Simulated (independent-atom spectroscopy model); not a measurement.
**Data sheet for V₃Ir from an independent-atom model**

Density 10.452 g/cm³ (from a cell in the Crystallography Open Database); formula mass 345 g/mol; mass fractions V 44.3 %, Ir 55.7 %.

**Electron-excited X-ray lines.** Simulated for a thin foil from relativistic binary-encounter-Bethe cross sections with tabulated yields, Coster-Kronig feeding and branching; no absorption or detector response. Only a fixed set of main lines is modelled (Kα, Kβ; from Sc Lℓ, Lη, Lα, Lβ1-4,6,15, Lγ1-3; from Gd Mα and Mβ, which are rough), and Siegbahn partners within 80 eV are merged at their weighted mean. Lines under 0.5 % are left out.

Conditions: 80 keV beam, spectrum up to 20 keV.

```
energy (keV)  assignment  relative intensity
       0.446        V Lℓ                10.9
       0.454        V Lη                 3.6
       0.511     V Lα1,2                43.5
       0.518       V Lβ1                15.2
       0.590     V Lβ3,4                 3.8
       1.979    Ir Mα1,2                55.4
       2.052       Ir Mβ                21.4
       4.950     V Kα1,2               100.0
       5.427     V Kβ1,3                13.2
       8.041       Ir Lℓ                 1.4
       9.167    Ir Lα1,2                28.0
      10.510      Ir Lβ4                 1.7
      10.708      Ir Lβ1                10.2
      10.868      Ir Lβ3                 2.0
      10.919   Ir Lβ2,15                 5.1
      12.513      Ir Lγ1                 2.0
      12.924      Ir Lγ3                0.55
```

**Electron mean free paths.** Computed with TPP-2M (inelastic) and free-atom Dirac partial waves (elastic, transport); the effective attenuation length for overlayers is L = λ(1 − 0.738 ω) with albedo ω = λ/(λ + λ_tr). The TPP-2M gap parameter is set to 0, which shortens the paths if the solid is an insulator. Both formulas are extrapolated above 2 keV.

TPP-2M valence count per formula unit: 24; free-electron plasmon energy 24.6 eV.

```
energy (eV)  inelastic λ (nm)  elastic (nm)  transport (nm)  albedo  attenuation length (nm)
        121             0.474         0.202           0.598   0.442                    0.319
        200             0.573         0.251           0.872   0.397                    0.405
       1000              1.60         0.627            3.73   0.300                     1.25
       1200              1.84         0.695            4.62   0.284                     1.45
       1400              2.06         0.758            5.52   0.272                     1.65
       2000              2.72         0.932            8.56   0.241                     2.24
       5000              5.68          1.65            29.8   0.160                     5.01
       8390              8.73          2.35            63.9   0.120                     7.96
```

**X-ray fluorescence.** Calculated with the Sherman equation for a thick sample under monochromatic light: primary fluorescence only, ideal detector. Only a fixed set of main lines is modelled (Kα, Kβ; from Sc Lℓ, Lη, Lα, Lβ1-4,6,15, Lγ1-3; from Gd Mα and Mβ, which are rough), and Siegbahn partners within 80 eV are merged at their weighted mean. Lines under 1 keV or 0.3 % are left out.

Conditions: 22.163 keV photons, incidence 45°, take-off 45° from the surface.

```
energy (keV)  assignment  relative intensity  depth (μm)
       1.979    Ir Mα1,2                 2.4        0.60
       2.052       Ir Mβ                 1.0        0.58
       4.950     V Kα1,2                14.9         1.6
       5.427     V Kβ1,3                 2.4         1.9
       8.041       Ir Lℓ                 3.7         2.8
       9.167    Ir Lα1,2               100.0         3.7
       9.650       Ir Lη                 1.8         4.2
      10.510      Ir Lβ4                11.8         4.9
      10.525      Ir Lβ6                 1.6         4.9
      10.708      Ir Lβ1                79.7         5.1
      10.868      Ir Lβ3                15.0         5.2
      10.919   Ir Lβ2,15                25.8         5.3
      12.513      Ir Lγ1                13.5         4.5
      12.841      Ir Lγ2                 2.4         3.9
      12.924      Ir Lγ3                 3.0         4.0
```

The depth is the 1/e sampling depth of each line in this geometry.

**Photoelectron survey.** Simulated survey. Each area is atoms × Dirac-Hartree-Slater cross section × dipole angular factor (unpolarised light) × TPP-2M mean free path, with flat transmission and tabulated elemental binding energies, so there are no chemical shifts. The TPP-2M gap parameter is set to 0, which shortens the paths if the solid is an insulator. At this photon energy non-dipole terms are ignored and TPP-2M is extrapolated. Listed are full shells bound by more than 14 eV, with kinetic energy above 150 eV and area above 1 % of the strongest (a doublet is listed only if both partners pass the cuts on binding and kinetic energy, and then whole if its stronger partner passes 1 %); Auger lines and the 2s levels of N, O and F are left out, and shallow levels are bands in real solids.

Conditions: photon energy 9251.7 eV, 90° between source and analyser.

```tsv
binding energy (eV)	assignment	relative intensity
48.0	Ir 5p3/2	2.1
63.0	Ir 5p1/2	1.3
66.3	V 3s	2.1
95.2	Ir 5s	1.5
296.3	Ir 4d5/2	6.8
311.9	Ir 4d3/2	5.4
495.8	Ir 4p3/2	12.7
512.1	V 2p3/2	3.3
519.8	V 2p1/2	1.8
577.8	Ir 4p1/2	7.4
626.7	V 2s	14.1
691.1	Ir 4s	7.0
2040.0	Ir 3d5/2	28.8
2116.0	Ir 3d3/2	22.2
2551.0	Ir 3p3/2	44.3
2909.0	Ir 3p1/2	24.0
3174.0	Ir 3s	19.5
5465.0	V 1s	100.0
```
